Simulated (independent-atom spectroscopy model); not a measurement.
## Ion backscattering of SrAgSF

Material: SrAgSF, density 5.313 g/cm³ (from a DFT-relaxed cell). Simulated ion backscattering from a thin film (Rutherford cross sections with L'Ecuyer screening, mean atomic weights, no energy loss or resonances); ideal resolution, and atoms about as light as the ion give no peak.

Input settings:

```yaml
task: "rbs"
elements: ["Sr", "Ag", "S", "F"]
counts: [1, 1, 1, 1]
density: 5.313   # g/cm^3
ion: "H"
ion_energy: 0.1   # MeV
scattering_angle: 120   # deg
```

Conditions: 0.1 MeV ¹H ions, scattering angle 120°.

```csv
energy (keV),assignment,relative intensity,kinematic factor,cross section (b/sr)
85.3,F,4.0,0.8528,18.4
91.0,S,12.4,0.9100,57.7
96.6,Sr,66.8,0.9661,312
97.2,Ag,100.0,0.9724,466
```

**Question.** How do the shares of the listed intensity compare with the atomic fractions?

**Answer.** Ag: 54.6 % of the intensity, 25.0 % of the atoms; Sr: 36.5 % of the intensity, 25.0 % of the atoms; S: 6.8 % of the intensity, 25.0 % of the atoms; F: 2.2 % of the intensity, 25.0 % of the atoms. The Rutherford cross section grows roughly as Z².
